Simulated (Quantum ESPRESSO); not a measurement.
# Electric field gradients in SiO$_{2}$

```yaml
crystal:
  lattice:
    - [4.97559, 0.00000, 0.00000]
    - [0.00000, 4.97559, 0.00000]
    - [0.00000, 0.00000, 6.90089]
  atoms:
    - { symbol: Si, position: [0.19675, 0.19675, 0.00000] }
    - { symbol: Si, position: [0.30325, 0.69675, 0.75000] }
    - { symbol: Si, position: [0.80325, 0.80325, 0.50000] }
    - { symbol: Si, position: [0.69675, 0.30325, 0.25000] }
    - { symbol: O, position: [0.61039, 0.73824, 0.68204] }
    - { symbol: O, position: [0.76176, 0.11039, 0.43204] }
    - { symbol: O, position: [0.38961, 0.26176, 0.18204] }
    - { symbol: O, position: [0.23824, 0.88961, 0.93204] }
    - { symbol: O, position: [0.11039, 0.76176, 0.56796] }
    - { symbol: O, position: [0.26176, 0.38961, 0.81796] }
    - { symbol: O, position: [0.88961, 0.23824, 0.06796] }
    - { symbol: O, position: [0.73824, 0.61039, 0.31796] }
```
The geometry is a computed Materials Project entry, not a measured one. It is SiO2 in P4₃2₁2. Stability against distortions was not tested. Forces on the atoms reach 0.12 eV/Å at this level.

Computed: field gradients by PBE PAW (JTH datasets; density from pw.x of a modified build of Quantum ESPRESSO, gradients reconstructed from it by a script), 22.5 Ha, k-mesh 5×5×4 through Γ.

```
site                            site symmetry  Vzz (a.u.)   η_Q  ∣C_Q∣ (MHz)
------------------------------  -------------  ----------  ----  -----------
Si (atoms 1, 2, 3, 4)                       2      -0.042  0.97            –
O (atoms 5, 6, 7, 8, 9, 10, …)              1       0.926  0.17   5.57 (¹⁷O)
```

Quadrupole moments taken as inputs (sizes, barn, from the tables of PySCF and pymatgen): ¹⁷O 0.0256.

Principal values are ordered |Vxx| ≤ |Vyy| ≤ |Vzz|, η = (Vxx − Vyy)/Vzz, and C_Q = eQVzz/h is given by its size. Cores are frozen. Against all-electron runs on small test molecules, this scheme's |Vzz| missed by −6 % on Si, −2 to +6 % on O. Where η passes 0.9 the sign of Vzz means little.
